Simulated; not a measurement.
This input for AcB (WC-type structure) was spoiled on purpose:

```yaml
crystal:
  lattice:
    - [4.041001354809, 0.0, 0.0]
    - [-2.020500677405, 3.499609829992, 0.0]
    - [0.0, 0.0, 3.3888542862]
  atoms:
    - { symbol: Ac, position: [-3.700743415525e-17, 0.0, 0.0] }
    - { symbol: B, position: [0.6666666666667, 0.3333333333333, 0.5] }
basis:
  ecutwfc: 600
  ecutrho_ratio: 1
kpoints:
  mp_grid: { grid: [10, 10, 10] }
hamiltonian:
  xc: pbesol
scf:
  occupations: { method: gaussian, width: 0.05 }
  max_iter: 75
output:
  forces: true
  stress: true
```

Launched as:
```sh
dft run input.yaml --threads 4 --pin off --max-ram 4096MiB --backend cpu --events-out ev --progress --plain --runs-dir out
```

What is wrong with it?

A density cutoff of only 1 times the waves' cutoff, where the density, a product of two waves, needs 4 times. Against the sound input: basis.ecutrho_ratio: 5 → 1 (the cap on iterations is only a precaution).

What the program printed:

```
Warning: basis.ecutrho_ratio = 1 (ecutrho = 600 eV) is below the records' recommended 2950 eV
```

SCF trace (energy estimate counted from the last row):
```
iteration   ΔE (eV)  density residual (eV)
        1    -0.254                9.45e-1
        2    -0.073                3.00e-1
        3  -1.0e-03                6.12e-3
        4  -3.7e-04                7.42e-4
        5  -2.0e-04                1.56e-5
        6     0.000                8.16e-7
        7     0.000                2.31e-8
```

```
SCF 1 converged in 7 iterations: F = -16012.629912 eV  dr2 = 2.31e-8
SCF converged after 7 iterations
Free energy (F): -16012.629912 eV
E sigma→0 (E₀):  -16012.627857 eV
Entropy (-TS):   -0.004111 eV (-2.056 meV/atom)
Fermi energy:    12.658153 eV
--- Forces (eV/Å), atoms counted from 1 ---
  atom   1  Ac     0.00000000     0.00000000     0.00000000
  atom   2  B      0.00000000     0.00000000     0.00000000
--- Stress (GPa, compression-positive) ---
       -6.881133       0.000000       0.000000
        0.000000      -6.881133       0.000000
        0.000000       0.000000      -7.337532
  P = ⅓ Tr σ = -7.0333 GPa (-70.333 kbar)
settings of this run that can trade accuracy for cost: basis.ecutrho_ratio < 4. Do not mix this run's numbers with those of runs without the same settings; the input reference describes each key
```

The run converged all the same; its pressure of -7 GPa shows the fault against the sound run's. Its energy lies -1533 meV/atom from the sound one. Cost: 2 s on 4 threads of Arm Neoverse V2, with other jobs on the host, peak memory 0.42 GiB. The run before the change (PBEsol, 600 eV, 10×10×10 mesh) gave:

```tsv
run	P (GPa)	gap on the mesh (eV)	cell moment (μB)	largest force component (eV/Å)
sound	0.0	metal	–	0.000
spoiled	-7.0	metal	–	0.000
```

The structure was built from a prototype; whether the compound forms in it isn't claimed.
